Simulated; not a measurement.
The computed numbers are results of PBE+U (U_eff = 4 eV on X's open shell), scalar-relativistic (collinear spin) in a plane-wave PAW code at 420 eV, Γ-centred 8×8×8 mesh, 0.05 eV Gaussian smearing. The datasets are the program's generated set soft_2.

A crystal of composition XSe, relaxed at this level of theory, gives this pattern between 10° and 80°.

Cu Kα1 powder pattern (kinematic, no thermal factors).
```json
{"2θ (°)": "24.43", "relative intensity": "29"}
{"2θ (°)": "34.83", "relative intensity": "100"}
{"2θ (°)": "43.01", "relative intensity": "10"}
{"2θ (°)": "50.08", "relative intensity": "18"}
{"2θ (°)": "56.48", "relative intensity": "13"}
{"2θ (°)": "62.45", "relative intensity": "38"}
{"2θ (°)": "73.53", "relative intensity": "12"}
{"2θ (°)": "78.82", "relative intensity": "7"}
```

Question: Which lattice and cell does the pattern come from?

Answer: Cubic, space group Pm-3m (No. 221), a = 3.640 Å, b = 3.640 Å, c = 3.640 Å, α = 90.00°, β = 90.00°, γ = 90.00°. The line positions fix the lattice at most, not the space group, and lines under 1 % of the strongest aren't listed; this is the group of the computed cell.

The calculation on XSe, where X is one element, gave:

```yaml
Band_gap: zero (metallic)
Density_of_states_at_the_Fermi_level: 0.30 states/(eV·atom)
Magnetic_state: ferromagnetic
Site_spin_moments: X 7.22 μB
Spin_moment_of_the_cell: 7.74 μB
Bader_charges: X 1.21; Se -1.21 e
f_electrons_orthogonalised_atomic_orbitals: X 7.05
```

Sites: X on 1a, Se on 1b.

Question: Which element is X?
A. Cm
B. Th
C. Ra
D. Ac

Answer: A. X is Cm, so the compound is CmSe.

This is a trial structure: such lanthanide and actinide compounds mostly take the rock-salt structure.

For elements this heavy, spin–orbit coupling would shift levels and gaps; it isn't included here. The run wasn't fully tested for a lower electronic state. Site moments are of spin, integrated over atomic spheres.

Cost: the run behind this (2 atoms in its input, 2 SCF iterations) took 25 s on 2 threads (processor not recorded). The program was a development build.
